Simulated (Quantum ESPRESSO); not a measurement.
pw.x input (Quantum ESPRESSO 7.5; PBE, PseudoDojo stringent norm-conserving files, scalar-relativistic):

```
&CONTROL
  calculation = 'scf'
  pseudo_dir = './pseudo'
  outdir = './out'
  tprnfor = .true.
  tstress = .true.
/
&SYSTEM
  ibrav = 0
  nat = 4
  ntyp = 2
  ecutwfc = 104.0
  ecutrho = 416.0
  occupations = 'smearing'
  smearing = 'fd'
  degauss = 0.002
  nbnd = 54
  assume_isolated = '2D'
/
&ELECTRONS
  conv_thr = 4e-10
/
ATOMIC_SPECIES
Se 78.9710 Se.upf
In 114.8180 In.upf
CELL_PARAMETERS angstrom
  4.004074936832   0.000000000000   0.000000000000
 -2.002037468416   3.467630613953   0.000000000000
  0.000000000000   0.000000000000  19.600000000000
ATOMIC_POSITIONS crystal
Se   0.000000000000   0.000000000000  -0.135975191000
Se   0.000000000000   0.000000000000   0.135975191000
In   0.333333333333   0.666666666667  -0.070765977900
In   0.333333333333   0.666666666667   0.070765977900
K_POINTS automatic
12 12 1 0 0 0
```

End of the output:

```

[...]
     the Fermi energy is    -5.2834 ev
!    total energy              =   -2150.97964190 Ry
     estimated scf accuracy    <          2.6E-11 Ry
     smearing contrib. (-TS)   =      -0.00000000 Ry
     internal energy E=F+TS    =   -2150.97964190 Ry
     The total energy is F=E-TS. E is the sum of the following terms:
     one-electron contribution =  -11011.60096065 Ry
     hartree contribution      =    5408.66741881 Ry
     xc contribution           =    -227.67855041 Ry
     ewald contribution        =    3679.63245034 Ry
     convergence has been achieved in  10 iterations
     Forces acting on atoms (cartesian axes, Ry/au):
     atom    1 type  1   force =     0.00000000    0.00000000   -0.01088042
     atom    2 type  1   force =     0.00000000    0.00000000    0.01088042
     atom    3 type  2   force =     0.00000000    0.00000000    0.00161758
     atom    4 type  2   force =     0.00000000    0.00000000   -0.00161758
     Total force =     0.015556     Total SCF correction =     0.000015
```
In a gapped system the printed Fermi energy is only some level inside the gap.

Spin-orbit coupling is not included.

Geometry relaxed with PBEsol.
